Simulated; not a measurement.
With the unnamed program at the PBEsol level (PAW), HfSiO4 in the tetragonal phase (I4_1/amd; Hf on 4a, Si on 4b, O on 16h) relaxes to a = 6.583 Å, c = 5.967 Å. Si has 4 nearest neighbours from 1.63 Å (tetrahedral). Against the elements it lies at -3.20 eV/atom, with no fitted shifts.

The Kohn–Sham gap is 5.37 eV (indirect). The screened hybrid HSE06 puts the gap at 7.29 eV. Gap from PBEsol with spin–orbit coupling: 5.37 eV.

An equation-of-state fit gives a bulk modulus of 224 GPa. The relaxed-ion elastic constants in GPa are C11 = 428, C12 = 69.4, C13 = 151, C33 = 484, C44 = 109, C66 = 49.6. The elastic constants imply a Debye temperature near 593 K. Perturbation theory gives ε∞ = 3.92 (xx = yy), 4.16 (zz). Born charges are Hf +5.07, Si +3.56, O -2.16 e.

Symmetry was held in the PBEsol relaxation. The run is not spin-polarised. The references are the lowest solids computed at this level, not always the standard phases (solids in place of the gases). Scalar-relativistic: spin–orbit coupling is off unless named, which matters more the heavier the elements.

Potentials: the earlier of the program's two PAW sets. The files were generated under PBE; for other functionals the program regenerates the frozen cores, and for LDA and PBEsol the local potential too.
